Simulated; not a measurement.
Consider the following.

NbO:
```xyz
6
Lattice="4.1910 0.0000 0.0000 0.0000 4.1910 0.0000 0.0000 0.0000 4.1910" Properties=species:S:1:pos:R:3 pbc="T T T"
Nb     0.0000     2.0955     2.0955
Nb     2.0955     0.0000     2.0955
Nb     2.0955     2.0955     0.0000
O      2.0955     0.0000     0.0000
O      0.0000     2.0955     0.0000
O      0.0000     0.0000     2.0955
```

This is the PBEsol-relaxed structure.

Question: All from plane-wave PAW PBEsol, unless another level is named. Predict the electronic character.

Answer: metallic (no gap).

Question: And the density of states at the Fermi level?

Answer: 0.41 states/eV per atom (mean over ±0.08 eV).

Question: What about the formation energy from the elements (no fitted shifts)?

Answer: -2.09 eV/atom.

Question: And the gap with spin–orbit coupling?

Answer: none (metallic).

Space group Pm-3m. The workflow started from an entry of the Crystallography Open Database (COD), which files this formula under 3 space groups. Whether it is the stable phase at ambient conditions was not checked. The PBEsol relaxation kept the symmetry of its start; of distortions, only those at the zone centre were tested. No spin polarisation was allowed. With an odd number of electrons in the cell and no spin polarisation, the count alone makes it a metal. The references are the lowest solids computed at this level, not always the standard phases (solids in place of the gases). Spin–orbit coupling is left out wherever it is not named.

Potentials: the later of the program's two PAW sets.
